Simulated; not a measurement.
Question: Each is relaxed and computed with r²SCAN in a plane-wave PAW code. Which is the only metal?
A) SiBi2O5, Cmcm (Pearson symbol oS32)
B) SiO2, P6_322 (Si on 4f, O on 6g, O on 2c)
C) TiSi2, Cmcm (Ti on 4c, Si on 4c, Si on 4c)
D) Si3N4, P31c (Pearson symbol hP28)

Answer: C, TiSi2, Cmcm (Ti on 4c, Si on 4c, Si on 4c). TiSi2: metal; SiO2: gap 6.18 eV (indirect); SiBi2O5: gap 3.29 eV (indirect); Si3N4: gap 5.34 eV (indirect). Typed or built starts, not in the databases checked: SiBi2O5, Cmcm (Pearson symbol oS32). Not the usual ambient phase: TiSi2, Cmcm (the metastable C49 form; the stable one is C54, Fddd); SiO2, P6_322 (Si on 4f, O on 6g, O on 2c); Si3N4, P31c (Pearson symbol hP28). Unstable at this level: SiO2, P6_322 (Si on 4f, O on 6g, O on 2c). All cells were relaxed under the symmetry of their starts (and spin orders); stability against distortions was not tested throughout. Rows with no word on spin ran without spin polarisation. Scalar-relativistic: spin–orbit coupling is off unless named, which matters more the heavier the elements.

Potentials: the earlier of the program's two PAW sets.
